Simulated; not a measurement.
Input:

LiVO$_{2}$F$_{2}$:
```
LiVO2F2
1.0
    6.22939     0.00000     0.00000
    0.00000     3.46446     0.00000
   -2.32920     0.00000     6.21925
Li V O F
2 2 4 4
Cartesian
  0.12446   0.84219   4.97246
  3.77573   2.57442   1.24679
  0.39908   0.78186   1.45243
  3.50111   2.51409   4.76682
  0.24476   2.57796   0.96175
  3.65543   0.84573   5.25750
  0.73606   0.78599   2.97595
  3.16413   2.51822   3.24330
 -0.84943   2.59522   4.64824
  4.74962   0.86299   1.57102
  1.77191   2.60574   5.50605
  2.12828   0.87351   0.71320
```

This is the HSE06-relaxed structure. Tensor components refer to the Cartesian frame of this cell.

### Question
All from DFT-HSE06 with PAW potentials, unless another level is named. Predict the smallest direct gap on the standard path.

### Answer
4.30 eV.

### Question
Next, the band gap?

### Answer
3.76 eV (indirect).

### Question
And the valence-band maximum?

### Answer
on the D–B line, 34 % of the way from D (k = 0.000, 0.328, -0.500 in fractions of the reciprocal vectors).

Space group P2_1. The workflow started from a Materials Project entry (that database holds measured and hypothetical structures alike); the Crystallography Open Database copy checked does not list it. Whether it is the stable phase at ambient conditions was not checked. The cell lies within 0.15 Å of space group P2_1/m. The HSE06 relaxation started almost exactly at that higher symmetry and moved away from it. Symmetry was held in the HSE06 relaxation; its stability against distortions is not shown here. No spin polarisation was allowed. The hybrid was solved on a coarse mesh, the path and, where they were found, the r²SCAN edge points; its band edges are the extreme levels among these.

Potentials: the later of the program's two PAW sets.
